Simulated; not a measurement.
**PaIrGe (BaPtSb-type structure)**

Method: PBEsol, scalar-relativistic; collinear spin; PAW, 420 eV, 8×8×10 k-mesh, Gaussian smearing of 0.05 eV. The datasets are the program's generated set soft_2.

```yaml
crystal:
  lattice:
    - [4.36019, 0.00000, 0.00000]
    - [-2.18010, 3.77604, 0.00000]
    - [0.00000, 0.00000, 3.39705]
  atoms:
    - { symbol: Pa, position: [0.00000, 0.00000, 0.00000] }
    - { symbol: Ir, position: [0.66667, 0.33333, 0.50000] }
    - { symbol: Ge, position: [0.33333, 0.66667, 0.50000] }
```

The structure was built from a prototype; whether the compound forms in it isn't claimed.

Magnetic state: non-magnetic, site spin moments none.

Cell and atoms are those of this level's equilibrium.

Path: Γ–M–K–Γ–A–L–H–A | L–M | H–K, with Γ = (0.000, 0.000, 0.000), M = (0.500, 0.000, 0.000), K = (0.333, 0.333, 0.000), A = (0.000, 0.000, 0.500), L = (0.500, 0.000, 0.500), H = (0.333, 0.333, 0.500) in reciprocal vectors of the calculation's cell.

Task: Is it a metal or an insulator, and if it has a gap, where are the band edges on this path?

Result: A metal: bands cross the Fermi level.

Levels between -5 and 3 eV from the Fermi level at the path's named points (both spins alike):
```tsv
point	below E_F (eV)	above E_F (eV)
Γ	-4.70 -4.70 -4.59 -2.56 -2.56 -1.66 -0.85 -0.85	0.49 1.04 1.04 1.23 1.36 1.48 1.48
M	-4.09 -3.79 -3.18 -2.69 -2.62 -0.81	0.19 0.76 0.89 0.97 1.07 1.22 1.40 2.19 2.20
K	-4.53 -4.52 -3.94 -3.37 -3.23 -2.02 -1.80	0.50 0.55 0.73 0.97 1.03 1.18 1.72 1.78 2.11 2.90
A	-4.94 -3.73 -3.73 -0.77 -0.34 -0.34	0.16 1.05 1.28 1.48 1.48 2.33 2.33
L	-4.71 -4.62 -3.37 -3.09 -2.82 -1.79 -1.22 -0.41 -0.07	0.70 1.03 1.04 1.29 1.47 1.51 1.86
H	-3.70 -3.61 -2.83 -2.75 -1.46 -0.42 -0.42 -0.04	0.31 0.87 0.90 1.35 1.48 1.52 1.65
```

These numbers lack spin–orbit coupling. The run wasn't fully tested for a lower electronic state. The starting moments died out; a magnetic state reached from other starts isn't excluded.

The run behind this (3 atoms in its input, 2 SCF iterations) took 43 s of wall time on 4 threads (processor not recorded). Launch command: `dft run input.yaml --threads 4 --pin off --max-ram 4096MiB --backend cpu --events-out ev --progress --plain --runs-dir out`. The program was a development build.
